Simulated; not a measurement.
The relaxed structure here is a generated cell of NbP: the first start was made by placing the elements on the sites of a structure type, and the end was not matched to a known phase here, so it may be hypothetical.

A relaxed structure of NbP. Level of theory: PBEsol (plane waves to 420 eV, PAW, scalar-relativistic).

```xyz
8
Lattice="5.9106 0.0000 0.0000 0.0000 4.2769 0.0000 0.0000 0.0000 4.6792" Properties=species:S:1:pos:R:3 pbc="T T T"
Nb     4.8265     1.0692     0.6985
Nb     1.8712     1.0692     1.6411
Nb     1.0841     3.2077     3.9807
Nb     4.0394     3.2077     3.0381
P      5.6646     1.0692     3.0778
P      2.7093     1.0692     3.9410
P      0.2460     3.2077     1.6014
P      3.2013     3.2077     0.7382
```

Task: Determine the symmetry and give the standard cell with its independent sites.

Result: Space group Pnma (No. 62); a = 5.911 Å, b = 4.277 Å, c = 4.679 Å, α = β = γ = 90.00°

```
atom  site  symmetry       x       y       z
----  ----  --------  ------  ------  ------
Nb      4c       .m.  0.3166  0.2500  0.3507
P       4c       .m.  0.0416  0.7500  0.3422
```

Task: Give the shortest distances between elements (the closest pairs, up to four, under 3.6 Å).

Result: Nb–P 2.45 Å; P–P 2.64 Å; Nb–Nb 3.10 Å.

The volume per atom is 14.79 Å³ and the band gap is no gap (metallic). The density of states at the Fermi level comes out as about 0.41 states/eV/atom (0.05 eV Fermi–Dirac broadening, 8×11×10 k-mesh).

No spin polarisation in the result.

The run could not lose the symmetry of its start; a randomly shaken copy of 8 atoms returns to this structure.
